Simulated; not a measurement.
## NiO, one geometry under several settings

The cell: NiO in a typed cell, space group Fm-3m, 4 atoms, 9.06 Å³ an atom.

```
Ni O
1.0
     4.17000    2.08500    2.08500
     2.08500    4.17000    2.08500
     2.08500    2.08500    4.17000
Ni O
2 2
Direct
  0.00000 0.00000 0.00000
  0.50000 0.50000 0.50000
  0.25000 0.25000 0.25000
  0.75000 0.75000 0.75000
```

DFT with all electrons, LAPW (development build of 0.2); PBE, scalar-relativistic, point nuclei, basis target 0.25 meV an atom. Sampling: 4×4×4 Γ-centred k-points, fixed occupations. Collinear spin, started from 2, -2, 0, 0 μB on the atoms as listed. This is a sparse mesh, and the values belong to it. The magnetic state is the lowest met from this start; another order may lie lower. Atoms are numbered as listed.

What stress does this run give? Where do the moments end?


All forces vanish by symmetry or stay under 0.004 eV/Å.

Pressure 3.68 GPa; stress xx yy zz yz xz xy (GPa, compression positive): 3.68 3.68 3.68 -0.38 -0.38 -0.38.

Absolute spin moment 3.09 μB a cell, net 0.00; in the spheres Ni1 1.41, Ni2 -1.41.

Against the first run, what changes with Dirac core shells (Ni 2p) and a basis target of 0.025 meV?

The pressure goes from 3.68 to 3.69 GPa (+0.002). Absolute spin moment 3.09 μB a cell, net 0.00; in the spheres Ni1 1.41, Ni2 -1.41.

Run times: of two timed runs behind this (PBE single point; inputs of 4 atoms), the shorter needed 28 s of wall time and the longer 42 s, on one thread (processor not recorded). Launch command: `dft run in.yaml --backend cpu --pin off --plain --threads 1 --events-out e.ndjson --runs-dir o`. The hosts were shared with other jobs, which can slow a run.
